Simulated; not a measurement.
C (diamond, space group No. 227) under volume change, the unnamed program at the PBE level (PAW), scaled uniformly.

```
V (Å³/atom)  E − E(relaxed) (meV/atom)  P (GPa)  gap on the k-mesh (eV)
-----------  -------------------------  -------  ----------------------
5.182                             72.2    48.56                    4.35
5.353                             30.5    30.03                    4.28
5.524                              7.3    13.96                    4.21
5.695                              0.0     0.02                    4.14
5.866                              6.6   -12.10                    4.08
6.036                             25.2   -22.61                    4.02
6.207                             54.3   -31.74                    3.96
```

Q: What does a third-order Birch–Murnaghan fit give for V₀, B₀ and B′?

A: V₀ = 5.70 Å³/atom, B₀ = 432 GPa, B′ = 3.7.

Q: How does the gap respond to pressure near equilibrium?

A: dE_g/d ln V ≈ -2.1 eV, so dE_g/dP = −(dE_g/d ln V)/B₀ ≈ 5.0 meV/GPa (for the gap sampled on this mesh).

Space group Fd-3m (diamond). The PBE relaxation kept the symmetry of its start.

Potentials: the later of the program's two PAW sets.
